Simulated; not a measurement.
## RaSe, relaxed from a wurtzite start to space group P6_3/mmc (read at 0.02 Å)

The computed numbers are results of PBE, scalar-relativistic (no spin polarisation) in a plane-wave PAW code at 600 eV, 6×6×4 k-mesh, Gaussian smearing of 0.05 eV. The datasets are the program's generated set soft_2.

```
CELL_PARAMETERS angstrom
5.76190 0.00000 0.00000
-2.88095 4.98995 0.00000
0.00000 0.00000 6.79876
ATOMIC_POSITIONS crystal
Ra 0.66667 0.33333 0.06264
Ra 0.33333 0.66667 0.56264
Se 0.66667 0.33333 0.56256
Se 0.33333 0.66667 0.06256
```

This is a trial structure: the heavier alkaline earths' oxides and chalcogenides take the rock-salt structure.

Cell and atoms are those of this level's equilibrium.

```
Space group                                           : P6_3/mmc (No. 194) at a tolerance of 0.01 Å
Volume                                                : 48.87 Å³/atom
Band gap                                              : 2.06 eV
Smallest direct gap                                   : 2.06 eV
Bader charges                                         : Ra 1.43; Se -1.43 e
Formation energy from the elements (0 K, uncorrected) : -1.82 eV/atom
Bulk modulus (Birch–Murnaghan)                        : 26 GPa
Pressure derivative B0′                               : 4.5
```

Formal charges Ra²⁺, Se²⁻ balance and leave closed shells on every ion, so a band insulator is expected, and the gap is 2.06 eV.

Within 0.6 eV of the edges the projected states are 97 % Se 4p at the top of the valence band and 78 % Ra 7s at the bottom of the conduction band. The lowest excitation takes an electron from Se back to Ra, as in polar semiconductors.

Kohn–Sham gaps of semilocal functionals lie under measured ones, often by a third or more. These numbers lack spin–orbit coupling.

Wall time of the runs with 4 atoms in the input, where recorded: PBE fixed-volume relaxation (7 runs), 31 to 58 s each; PBE single point, 2.5 min. They ran on 2 threads of Arm Neoverse V2. Launch command: `dft run input.yaml --threads 2 --pin off --max-ram 3072MiB --backend cpu --events-out ev --progress --plain --runs-dir out`. This isn't a like-for-like benchmark. The hosts were shared with other jobs. The program was a development build.
